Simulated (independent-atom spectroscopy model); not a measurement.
# Angle-resolved photoemission from 1.4 nm Hf on Si

Calculated: angle-resolved photoelectron peak ratio of a uniform film on a substrate, with effective attenuation lengths from TPP-2M inelastic mean free paths (nominal band gaps) corrected for elastic scattering by the single-scattering albedo, Dirac-Hartree-Slater cross sections, magic-angle geometry in the dipole approximation. Angles are from the surface normal. Film Hf (12.77 g/cm³) on Si (2.33 g/cm³), photon energy 1253.6 eV, peaks Hf 4d5/2 (film) and Si 2s (substrate).

Attenuation lengths: 1.58 nm for the film peak in the film, 1.65 nm for the substrate peak in the film and 2.33 nm in the substrate.

The ratio is R = R∞·[1 − exp(−d/(L_f cos θ))]/exp(−d/(L_s cos θ)), with L_f and L_s the first two lengths and R∞ = 5.047 the ratio of the bulk signals, which holds the third.

```tsv
emission angle (°)	film/substrate ratio
0	6.95
10	7.10
20	7.62
30	8.63
40	10.5
45	12.0
50	14.2
55	17.5
```
